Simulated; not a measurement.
Rigid (100) slab of InP, space group Fm-3m (No. 225):

```xyz
6
Lattice="3.8602 0.0000 0.0000 0.0000 3.8602 0.0000 0.0000 0.0000 22.4591" Properties=species:S:1:pos:R:3 pbc="T T T"
In    1.9301    1.9301    8.5000
P     0.0000    0.0000    8.5000
In    0.0000    0.0000   11.2402
P     1.9301    1.9301   11.1856
In    1.9301    1.9301   13.8422
P     0.0000    0.0000   13.9957
```

Computed with DFT PBEsol, scalar-relativistic, plane waves, PAW. Cutoff 420 eV; k points 8×8×1 on the computed 7-atom cell (Γ-centred); Gaussian smearing, width 0.10 eV; no spin polarisation. The cell repeats along c with a dipole correction in the vacuum.

An adatom of Ag is held over the places (i/6, j/6) of the 1×1 surface cell, counted from the highest atom (P), and only its height relaxes; one adatom per 14.9 Å².

(1) What is the energy landscape, counted from the lowest point of this grid?

Results:

(1) Energies in eV:

```
i j=0   j=1   j=2   j=3   j=4   j=5
0  0.29  0.25  0.12  0.00  0.12  0.25
1  0.25  0.21  0.23  0.34  0.23  0.21
2  0.12  0.23  0.52  0.65  0.52  0.23
3  0.00  0.34  0.65  0.75  0.65  0.34
4  0.12  0.23  0.52  0.65  0.52  0.23
5  0.25  0.21  0.23  0.34  0.23  0.21
```

Heights over the highest slab atom in Å:

| i | j=0 | j=1 | j=2 | j=3 | j=4 | j=5 |
| --- | --- | --- | --- | --- | --- | --- |
| 0 | 2.37 | 2.27 | 2.01 | 1.79 | 2.01 | 2.27 |
| 1 | 2.27 | 2.20 | 2.08 | 2.09 | 2.08 | 2.20 |
| 2 | 2.01 | 2.08 | 2.29 | 2.39 | 2.29 | 2.08 |
| 3 | 1.79 | 2.09 | 2.39 | 2.49 | 2.39 | 2.09 |
| 4 | 2.01 | 2.08 | 2.29 | 2.39 | 2.29 | 2.08 |
| 5 | 2.27 | 2.20 | 2.08 | 2.09 | 2.08 | 2.20 |

The reference crystal is the rock-salt form of InP, which isn't its usual structure.

Wall time of the runs, where recorded: PBEsol cell relaxation (2 atoms), 14 s on 2 threads of Arm Neoverse N1; PBEsol relaxation (11 runs, 6 to 7 atoms), 31 to 95 s each on 2 threads of Intel Xeon Platinum 8488C (Sapphire Rapids). Launch command of the longest: `dft run input.yaml --threads 2 --pin off --max-ram 5120MiB --backend cpu --events-out ev --progress --plain --runs-dir out`. The times give a sense of scale, and aren't a controlled comparison. The hosts were shared, and the program was a development build.
